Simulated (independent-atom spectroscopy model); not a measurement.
Model calculation of the refractive index n = 1 − δ + i β from Henke atomic scattering factors, independent atoms; the tables cover 30 eV to 30 keV.

The intended calculation: CaHoTi₂O₆, density 5.72 g/cm³, photon energy 676.8 eV.

Problem. This was typed. What does the program do?

```yaml
formula: Ca6Ho2TiO
density: 5.72   # g/cm3
photon_energy: 676.8   # eV
```

Solution. It runs and returns δ = 1.681e-03, β = 7.521e-04. The atom counts were typed in reverse order, Ca₆Ho₂TiO for CaHoTi₂O₆. The sound input gives δ = 1.723e-03 and β = 8.416e-04.
